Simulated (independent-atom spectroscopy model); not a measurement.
# X-ray reflectivity of V / Si

Model calculation of the specular X-ray reflectivity by Parratt recursion with Névot-Croce roughness and Henke factors; no beam divergence or background; θ is the grazing angle of incidence, not 2θ. Photon energy 17479.3 eV; layers from the top.

```
layer  density (g/cm³)  thickness (nm)  roughness of its top (nm)
    V             5.61            2.42                       0.73
   Si             2.33       substrate                        0.5
```

(θ (°), log₁₀ R): (0.100, -0.03), (0.150, -1.15), (0.200, -1.57), (0.250, -1.89), (0.300, -2.17), (0.350, -2.44), (0.400, -2.71), (0.450, -2.99), (0.500, -3.29), (0.550, -3.60), (0.600, -3.95), (0.650, -4.34), (0.700, -4.78), (0.750, -5.32), (0.800, -5.98), (0.850, -6.46), (0.900, -6.30), (0.950, -6.15), (1.000, -6.12), (1.050, -6.17), (1.100, -6.28), (1.150, -6.43), (1.200, -6.61), (1.250, -6.82), (1.300, -7.05), (1.350, -7.29), (1.400, -7.54), (1.450, -7.79), (1.500, -8.04), (1.550, -8.27), (1.600, -8.50), (1.650, -8.72), (1.700, -8.94)

The reflectivity stays below one half from 0.15° on. Away from its ends the grid shows 1 minimum deeper than 0.02 in log₁₀ R, and log₁₀ R is -8.9 at 1.7°.
